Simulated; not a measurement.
An input:

Input:
```yaml
crystal:
  lattice:
    - [5.0275, 0.0, 0.0]
    - [0.0, 8.6378, 0.0]
    - [0.0, 0.0, 9.2833]
  atoms:
    - { symbol: Ga, position: [0.6769, 0.1522, 0.207] }
    - { symbol: Ga, position: [0.3231, 0.8478, 0.707] }
    - { symbol: Ga, position: [0.8231, 0.6522, 0.707] }
    - { symbol: Ga, position: [0.1769, 0.3478, 0.207] }
    - { symbol: Ga, position: [0.6836, 0.8399, 0.0161] }
    - { symbol: Ga, position: [0.3164, 0.1601, 0.5161] }
    - { symbol: Ga, position: [0.8164, 0.3399, 0.5161] }
    - { symbol: Ga, position: [0.1836, 0.6601, 0.0161] }
    - { symbol: Ga, position: [0.1732, 0.0303, 0.0064] }
    - { symbol: Ga, position: [0.8268, 0.9697, 0.5064] }
    - { symbol: Ga, position: [0.3268, 0.5303, 0.5064] }
    - { symbol: Ga, position: [0.6732, 0.4697, 0.0064] }
    - { symbol: Ga, position: [0.6863, 0.154, 0.7942] }
    - { symbol: Ga, position: [0.3137, 0.846, 0.2942] }
    - { symbol: Ga, position: [0.8137, 0.654, 0.2942] }
    - { symbol: Ga, position: [0.1863, 0.346, 0.7942] }
    - { symbol: O, position: [0.978, 0.5122, 0.1416] }
    - { symbol: O, position: [0.022, 0.4878, 0.6416] }
    - { symbol: O, position: [0.522, 0.0122, 0.6416] }
    - { symbol: O, position: [0.478, 0.9878, 0.1416] }
    - { symbol: O, position: [0.3431, 0.8388, 0.906] }
    - { symbol: O, position: [0.6569, 0.1612, 0.406] }
    - { symbol: O, position: [0.1569, 0.3388, 0.406] }
    - { symbol: O, position: [0.8431, 0.6612, 0.906] }
    - { symbol: O, position: [0.0201, 0.8243, 0.1353] }
    - { symbol: O, position: [0.9799, 0.1757, 0.6353] }
    - { symbol: O, position: [0.4799, 0.3243, 0.6353] }
    - { symbol: O, position: [0.5201, 0.6757, 0.1353] }
    - { symbol: O, position: [0.4813, 0.6684, 0.6474] }
    - { symbol: O, position: [0.5187, 0.3316, 0.1474] }
    - { symbol: O, position: [0.0187, 0.1684, 0.1474] }
    - { symbol: O, position: [0.9813, 0.8316, 0.6474] }
    - { symbol: O, position: [0.3432, 0.1684, 0.8804] }
    - { symbol: O, position: [0.6568, 0.8316, 0.3804] }
    - { symbol: O, position: [0.1568, 0.6684, 0.3804] }
    - { symbol: O, position: [0.8432, 0.3316, 0.8804] }
    - { symbol: O, position: [0.6573, 0.5011, 0.4118] }
    - { symbol: O, position: [0.3427, 0.4989, 0.9118] }
    - { symbol: O, position: [0.8427, 0.0011, 0.9118] }
    - { symbol: O, position: [0.1573, 0.9989, 0.4118] }
kpoints:
  mp_grid: { grid: [5, 3, 3] }
basis: { xc_grid: 2 }
hamiltonian:
  xc: pbe
  pseudopotentials: { kind: paw }
scf:
  occupations: { method: gaussian, width: 0.05 }
relax:
  f_tol: 0.02
  max_steps: 150
  cell: {}
output: { eigenvalues: true }
```

### Question
How many symmetry operations and irreducible k-points will the run report?

### Answer
4 operations, 12 of 45 k-points.

### Question
With a cutoff of 420 eV, how many plane waves at Γ in the starting cell, before it relaxes?

### Answer
7867.

It took very roughly 16 core-minutes on shared server cores.

Space group Pna2_1. The start was built on a structure type. This is the structure of κ-Ga2O3, a metastable phase; the stable phase at ambient conditions is β-Ga2O3 (space group No. 12). Symmetry was held in the PBE relaxation; its stability against distortions is not shown here.

Potentials: the later of the program's two PAW sets.

The program is a plane-wave DFT code.
